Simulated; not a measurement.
Cs$_{2}$O$_{2}$:
```cif
data_Cs4O4
_chemical_formula_sum 'Cs4 O4'
_space_group_name_H-M_alt 'Immm'
_space_group_IT_number 71
_space_group_name_Hall '-I 2 2'
_cell_length_a 4.37853
_cell_length_b 6.58668
_cell_length_c 7.64552
_cell_angle_alpha 90.000
_cell_angle_beta 90.000
_cell_angle_gamma 90.000
loop_
_space_group_symop_operation_xyz
  'x, y, z'
  '-x, -y, -z'
  '-x, -y, z'
  'x, y, -z'
  'x, -y, -z'
  '-x, y, z'
  '-x, y, -z'
  'x, -y, z'
  'x+1/2, y+1/2, z+1/2'
  '-x+1/2, -y+1/2, -z+1/2'
  '-x+1/2, -y+1/2, z+1/2'
  'x+1/2, y+1/2, -z+1/2'
  'x+1/2, -y+1/2, -z+1/2'
  '-x+1/2, y+1/2, z+1/2'
  '-x+1/2, y+1/2, -z+1/2'
  'x+1/2, -y+1/2, z+1/2'
loop_
_atom_site_label
_atom_site_type_symbol
_atom_site_symmetry_multiplicity
_atom_site_Wyckoff_symbol
_atom_site_fract_x
_atom_site_fract_y
_atom_site_fract_z
_atom_site_occupancy
Cs1 Cs 4 i 0.00000 0.00000 0.25719 1
O1 O 4 g 0.00000 0.38544 0.00000 1
```
(The calculation used a cell of 4 atoms; values per cell refer to that cell.)

Relaxed with PBE.

Problem. Which orbitals make up the states near the band edges at the PBE level (PAW)?

Solution. Top 1 eV of the valence band: O 2p 92 %, outside the projected shells 6 %. Bottom 1 eV of the conduction band: Cs 6s 48 %, O 2p 10 %, outside the projected shells 32 %. Projections are on Löwdin-orthogonalised atomic valence shells; empty p or d shells of many metals are not among them.

Problem. Tabulate the density of states.

Solution. States/eV per cell of 4 atoms, in 0.25 eV bins, energy from the valence-band maximum.

```
E (eV)  total  O 2p  Cs 6s  Cs 5p
------  -----  ----  -----  -----
-7.85    0.00  0.00   0.00   0.00
-7.60    0.00  0.00   0.00   0.00
-7.35    0.00  0.00   0.00   0.00
-7.10    0.00  0.00   0.00   0.00
-6.85    0.00  0.00   0.00   0.00
-6.60    0.00  0.00   0.00   0.00
-6.35    0.00  0.00   0.00   0.00
-6.10    0.00  0.00   0.00   0.00
-5.85    0.00  0.00   0.00   0.00
-5.60    0.00  0.00   0.00   0.00
-5.35    0.00  0.00   0.00   0.00
-5.10    8.00  6.84   0.18   0.25
-4.85    0.00  0.00   0.00   0.00
-4.60    0.00  0.00   0.00   0.00
-4.35    0.00  0.00   0.00   0.00
-4.10    0.00  0.00   0.00   0.00
-3.85    1.32  1.20   0.04   0.05
-3.60    8.41  7.61   0.09   0.50
-3.35    6.26  5.62   0.07   0.46
-3.10    0.00  0.00   0.00   0.00
-2.85    0.00  0.00   0.00   0.00
-2.60    0.00  0.00   0.00   0.00
-2.35    0.00  0.00   0.00   0.00
-2.10    0.00  0.00   0.00   0.00
-1.85    0.00  0.00   0.00   0.00
-1.60    0.00  0.00   0.00   0.00
-1.35    0.00  0.00   0.00   0.00
-1.10    0.00  0.00   0.00   0.00
-0.85    0.00  0.00   0.00   0.00
-0.60    9.90  9.06   0.08   0.06
-0.35    5.37  5.03   0.02   0.05
-0.10    0.73  0.69   0.00   0.01
0.15     0.00  0.00   0.00   0.00
0.40     0.00  0.00   0.00   0.00
0.65     0.00  0.00   0.00   0.00
0.90     0.00  0.00   0.00   0.00
1.15     0.00  0.00   0.00   0.00
1.40     0.00  0.00   0.00   0.00
1.65     0.04  0.00   0.02   0.00
1.90     0.39  0.04   0.21   0.01
2.15     0.84  0.10   0.44   0.03
2.40     2.39  0.26   1.22   0.09
2.65     3.83  0.36   1.66   0.10
2.90     1.48  0.27   0.43   0.02
3.15     2.91  0.71   0.32   0.02
3.40     4.67  1.62   0.42   0.03
3.65     2.87  0.59   0.34   0.01
3.90     2.31  0.22   0.36   0.01
4.15     3.43  0.33   0.44   0.01
4.40     3.77  0.38   0.37   0.01
4.65     2.97  0.34   0.26   0.01
4.90     3.97  0.40   0.33   0.01
5.15     2.87  0.32   0.28   0.01
5.40     3.88  0.39   0.32   0.01
5.65     3.59  0.30   0.33   0.01
```

The first step of the workflow began from a Materials Project structure, measured or hypothetical; the Crystallography Open Database copy checked does not list it. Its standing as an ambient phase is unchecked. The PBE relaxation kept the symmetry of its start; its stability against distortions is not shown here. Spin–orbit coupling is left out wherever it is not named.

Potentials: the later of the program's two PAW sets.
